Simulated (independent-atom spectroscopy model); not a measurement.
**X-ray reflectivity of In / Co / Be / Nb₂O₅ / SiO₂**

Calculated: specular X-ray reflectivity by Parratt recursion with Névot-Croce roughness and Henke factors; no beam divergence or background; θ is the grazing angle of incidence, not 2θ. Photon energy 10000 eV; layers from the top.

```csv
layer,density (g/cm³),thickness (nm),roughness of its top (nm)
In,7.3,27,0.28
Co,7.82,18.9,0.51
Be,1.78,37.6,0.16
Nb₂O₅,3.98,56.1,0.93
SiO₂,2.2,substrate,0.3
```

(θ (°), log₁₀ R): (0.060, -0.01), (0.070, -0.01), (0.080, -0.02), (0.090, -0.02), (0.100, -0.02), (0.110, -0.02), (0.120, -0.03), (0.130, -0.03), (0.140, -0.03), (0.150, -0.04), (0.160, -0.04), (0.170, -0.04), (0.180, -0.05), (0.190, -0.05), (0.200, -0.06), (0.210, -0.06), (0.220, -0.07), (0.230, -0.08), (0.240, -0.09), (0.250, -0.10), (0.260, -0.12), (0.270, -0.14), (0.280, -0.19), (0.290, -0.28), (0.300, -0.52), (0.310, -0.69), (0.320, -0.62), (0.330, -0.79), (0.340, -1.14), (0.350, -1.13), (0.360, -1.05), (0.370, -1.45), (0.380, -1.51), (0.390, -1.28), (0.400, -1.18), (0.410, -1.31), (0.420, -1.46), (0.430, -2.21), (0.440, -2.01), (0.450, -1.61), (0.460, -1.45), (0.470, -1.76), (0.480, -2.00), (0.490, -2.23), (0.500, -2.01), (0.510, -1.88), (0.520, -1.73), (0.530, -1.74), (0.540, -2.28), (0.550, -2.98), (0.560, -2.61), (0.570, -2.03), (0.580, -2.04), (0.590, -1.99), (0.600, -2.04), (0.610, -2.50), (0.620, -2.93), (0.630, -2.83), (0.640, -2.19), (0.650, -2.20)

The reflectivity stays below one half from 0.3° on. Away from its ends the grid shows 7 minima deeper than 0.02 in log₁₀ R, and log₁₀ R is -2.2 at 0.65°. Above the critical angle this step would barely resolve the fastest fringes.
